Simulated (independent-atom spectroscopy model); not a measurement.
# Li₃TiMn₂O₆: photoelectron survey

Material: Li₃TiMn₂O₆, density 3.814 g/cm³ (from a DFT-relaxed cell). Peak areas are calculated for a homogeneous solid (computed cross sections, dipole angular factors, TPP-2M paths, tabulated binding energies of the elements, no chemical shifts). The TPP-2M gap parameter is set to 0, which shortens the paths if the solid is an insulator. Listed are full shells bound by more than 14 eV, with kinetic energy above 150 eV and area above 1 % of the strongest (a doublet is listed only if both partners pass the cuts on binding and kinetic energy, and then whole if its stronger partner passes 1 %); Auger lines and the 2s levels of N, O and F are left out, and shallow levels are bands in real solids.

Conditions: photon energy 1486.7 eV, 45° between source and analyser.

```
binding energy (eV)  assignment  relative intensity
               32.6       Ti 3p                 6.9
               47.2       Mn 3p                23.8
               54.7       Li 1s                 1.3
               58.7       Ti 3s                 3.6
               82.3       Mn 3s                10.2
              453.8    Ti 2p3/2                33.5
              460.2    Ti 2p1/2                17.2
              532.0        O 1s                98.6
              560.9       Ti 2s                18.1
              638.7    Mn 2p3/2               100.0
              649.9    Mn 2p1/2                51.4
              769.1       Mn 2s                39.0
```
